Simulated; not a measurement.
hypothetical SnSe (zinc blende)

```
SnSe
1.0
    0.00000     6.65665     6.65665
    3.32833     0.00000     3.32833
    3.32833     3.32833     0.00000
Se Sn
2 2
Cartesian
  4.99249   4.99249   4.99249
  4.99249   8.32082   8.32082
  0.00000   0.00000   0.00000
  3.32833   3.32833   6.65665
```

The atoms are displaced by Q × the pattern below (from a DFPT mode at L = (0.5, 0.0, 0.0), largest move 1; Q in Å), at fixed cell. (q is in reciprocal vectors of the primitive cell; the cell shown is doubled to hold the pattern.)

```json
[
 {"atom": "Se1", "x": "0.501", "y": "-0.501", "z": "-0.501"},
 {"atom": "Se2", "x": "-0.501", "y": "0.501", "z": "0.501"},
 {"atom": "Sn3", "x": "-0.577", "y": "0.577", "z": "0.577"},
 {"atom": "Sn4", "x": "0.577", "y": "-0.577", "z": "-0.577"}
]
```

Calculation: PBEsol (plane waves to 420 eV, PAW, scalar-relativistic). k mesh 6×12×12 (Γ-centred), Fermi-Dirac smearing 0.05 eV. With partly filled bands, energies and forces of such displacements shift with the k mesh and the smearing. At this level the bands of SnSe touch or barely overlap. SnSe was placed on the zincblende prototype; in this space group it isn't among the measured cells at hand, so it is a hypothetical phase, unless it forms under other conditions; the measured ambient cells at hand have space group No. 62. SnSe was relaxed with its symmetry unable to fall.

```csv
Q (Å),−dE/dQ from forces (eV/Å)
-0.100,2.227
-0.083,1.855
-0.067,1.484
-0.050,1.113
-0.033,0.741
-0.017,0.371
0.000,0.000
0.017,-0.371
0.033,-0.741
0.050,-1.113
0.067,-1.484
0.083,-1.855
0.100,-2.227
```

Problem. What harmonic wavenumber does the curvature at Q = 0 give?

Solution. 130 cm⁻¹. E″ = 22.24 eV/Å², M = Σ mᵢ|uᵢ|² = 356.3 u, ν̃ = 521.5·√(|E″|/M).

(For displaced atoms, the force is minus the slope of the energy, and its curvature is a force constant, which sets phonon frequencies.)
